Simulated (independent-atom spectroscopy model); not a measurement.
# X-ray reflectivity of Ru / CdTe / Be / Cr / Si

Model calculation of the specular X-ray reflectivity by Parratt recursion with Névot-Croce roughness and Henke factors; no beam divergence or background; θ is the grazing angle of incidence, not 2θ. Photon energy 8047.8 eV; layers from the top.

| layer | density (g/cm³) | thickness (nm) | roughness of its top (nm) |
| --- | --- | --- | --- |
| Ru | 11.54 | 2.37 | 0.79 |
| CdTe | 5.21 | 7.91 | 0.51 |
| Be | 1.63 | 23.2 | 0.7 |
| Cr | 7.13 | 49.5 | 0.74 |
| Si | 2.33 | substrate | 0.73 |

(θ (°), log₁₀ R): (0.060, -0.01), (0.070, -0.01), (0.080, -0.02), (0.090, -0.02), (0.100, -0.02), (0.110, -0.02), (0.120, -0.03), (0.130, -0.03), (0.140, -0.03), (0.150, -0.04), (0.160, -0.04), (0.170, -0.04), (0.180, -0.05), (0.190, -0.05), (0.200, -0.06), (0.210, -0.09), (0.220, -0.36), (0.230, -0.05), (0.240, -0.06), (0.250, -0.07), (0.260, -0.09), (0.270, -0.10), (0.280, -0.13), (0.290, -0.19), (0.300, -0.37), (0.310, -0.98), (0.320, -0.21), (0.330, -0.12), (0.340, -0.13), (0.350, -0.16), (0.360, -0.21), (0.370, -0.31), (0.380, -0.50), (0.390, -0.87), (0.400, -1.28), (0.410, -1.08), (0.420, -0.87), (0.430, -0.69), (0.440, -0.63), (0.450, -0.70), (0.460, -0.78), (0.470, -0.84), (0.480, -1.01), (0.490, -1.40), (0.500, -1.87), (0.510, -1.78), (0.520, -1.68), (0.530, -1.49), (0.540, -1.21), (0.550, -1.06), (0.560, -1.06), (0.570, -1.16), (0.580, -1.23), (0.590, -1.24), (0.600, -1.32), (0.610, -1.56), (0.620, -1.83), (0.630, -1.70), (0.640, -1.51), (0.650, -1.47)

The reflectivity stays below one half from 0.37° on. Away from its ends the grid shows 5 minima deeper than 0.02 in log₁₀ R, and log₁₀ R is -1.5 at 0.65°.
